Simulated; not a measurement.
Each is relaxed and computed with r²SCAN (plane waves, PAW). Which is the only metal?
(A) InSb, P6_422 (In on 3c, Sb on 3d)
(B) GaSb, zinc blende
(C) BeS, P6_422 (Be on 3c, S on 3d)
(D) InP, P6_222 (In on 3d, P on 3c)

A, InSb, P6_422 (In on 3c, Sb on 3d). InSb: metal; InP: gap 0.41 eV; BeS: gap 3.17 eV (indirect); GaSb: gap 0.42 eV (direct). Typed or built starts, not in the databases checked: InSb, P6_422 (In on 3c, Sb on 3d); InP, P6_222 (In on 3d, P on 3c); BeS, P6_422 (Be on 3c, S on 3d). Not the usual ambient phase: InSb, P6_422 (In on 3c, Sb on 3d); InP, P6_222 (In on 3d, P on 3c); BeS, P6_422 (Be on 3c, S on 3d). All cells were relaxed under the symmetry of their starts (and spin orders); stability against distortions was not tested throughout. Spin–orbit coupling is left out wherever it is not named.

Potentials: the earlier of the program's two PAW sets. The files were generated under PBE; for other functionals the program regenerates the frozen cores, and for LDA and PBEsol the local potential too.
